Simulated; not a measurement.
AlB₂ in space group P6/mmm (No. 191; Al on 1a, B on 2d), a = 2.9745 Å, b = 2.9745 Å, c = 3.2286 Å, α = 90.00°, β = 90.00°, γ = 120.00°.

Relaxed with LDA.

### Question
Decompose the optical modes at the zone centre into irreducible representations, and say which are infrared and Raman allowed.

### Answer
Point group 6/mmm: Γ_opt = A2u + B1g + E1u + E2g. Infrared: A2u, E1u. Raman: E2g.

### Question
Assign frequencies (DFPT, DFT-LDA with PAW potentials).

### Answer
E1u 303, A2u 432, B1g 513, E2g 997 cm⁻¹.

Subscripts of B labels follow the axes of the standard setting.

The LDA relaxation kept the symmetry of its start; of distortions, only those at the zone centre were tested. As this level gives no gap, phonon frequencies hold no LO–TO term and depend on the k-mesh and smearing (Fermi–Dirac, 0.1 eV here).

Potentials: the later of the program's two PAW sets.
